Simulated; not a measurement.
Question: Bulk modulus by a P(V) fit from LDA minus that from r²SCAN (% of the latter), each on its own relaxed cell (plane waves, PAW; no spin–orbit coupling, no Hubbard U), over 19 phases of the class «nitrides»: what sign and size do you expect?

Answer: Mean 7 %, median 4 %, mean absolute 7 %; eight in ten lie between 0 and 14 %, and 89 % are above zero.

Some cases that may be named, with their rank among the 19 from the lowest: Si3N4, P6_3/m (Si on 6h, N on 2c, N on 6h) -1 % (rank 1); AlN, zinc blende 0 % (rank 2); GaN, zinc blende 3 % (rank 9); InGaN2, P3m1 (In on 1a, Ga on 1c, N on 1c, N on 1a) 4 % (rank 10); Sr3BiN, anti-perovskite 11 % (rank 17); BN, R3m (B on 3a, N on 3a) 38 % (rank 19).

The phases are those computed here (of each formula those with measured values and the lowest at some level), not a balanced benchmark, and neither functional is the truth. Pairs that end in unlike spin orders or unlike minima (c/a over 6 % apart, 30 % for weakly bound crystals), magnets with 4f shells, solids of gases and phases set aside for tests are left out.

1 are weakly bound layers, chains or molecules.

Built on a structure type that need not be the filed one of that space group: BN, R3m (B on 3a, N on 3a). Not the usual ambient phase: AlN, zinc blende; GaN, zinc blende (both are wurtzite at ambient conditions); BN, R3m (B on 3a, N on 3a). Standing as an ambient phase not checked: InGaN2, P3m1 (In on 1a, Ga on 1c, N on 1c, N on 1a); Sr3BiN, anti-perovskite. Weakly bound layers, chains or molecules computed without a dispersion correction, so cells and soft constants are ill determined: BN, R3m (B on 3a, N on 3a) with LDA. Perhaps ordered models of mixed-site phases: InGaN2, P3m1 (In on 1a, Ga on 1c, N on 1c, N on 1a). All cells were relaxed under the symmetry of their starts (and spin orders); stability against distortions was not tested throughout. Scalar-relativistic: spin–orbit coupling is off unless named, which matters more the heavier the elements.

Potentials: the later of the program's two PAW sets.

The program is a plane-wave DFT code.
